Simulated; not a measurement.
ZnS:
```xyz
2
Lattice="0.0000 2.4832 2.4832 2.4832 0.0000 2.4832 2.4832 2.4832 0.0000" Properties=species:S:1:pos:R:3 pbc="T T T"
Zn     0.0000     0.0000     0.0000
S      2.4832     2.4832     2.4832
```

Relaxed with LDA. Special points in fractions of this cell's reciprocal vectors: Γ (0.000, 0.000, 0.000); X (0.500, 0.000, 0.500); U (0.625, 0.250, 0.625); K (0.375, 0.375, 0.750); L (0.500, 0.500, 0.500); W (0.500, 0.250, 0.750).

Q: List the band energies nearest the Fermi level at these points for LDA (plane waves, PAW).

A: In eV from the Fermi level; about four levels below and three above (degenerate sets whole), none deeper than 8.9 eV; … stands for higher levels left out; points with the same levels are listed once.

```csv
k,below,above
Γ,-6.61 -6.61 -6.61 -0.69 -0.69 -0.69,2.18 …
X,-5.82 -5.81 -2.83 -2.83 -0.51,5.13 …
U,-6.11 -4.90 -4.66 -1.93,1.67 6.86 …
L,-6.40 -6.40 -5.67 -0.07 -0.07,3.70 …
W,-5.96 -4.35 -4.35 -3.95,3.64 6.77 …
```

Space group Fm-3m (rock salt). This is a known high-pressure phase of the composition, computed here at zero pressure and temperature. Symmetry was held in the LDA relaxation. At this level the phase is dynamically unstable (imaginary phonons).

Potentials: the later of the program's two PAW sets.
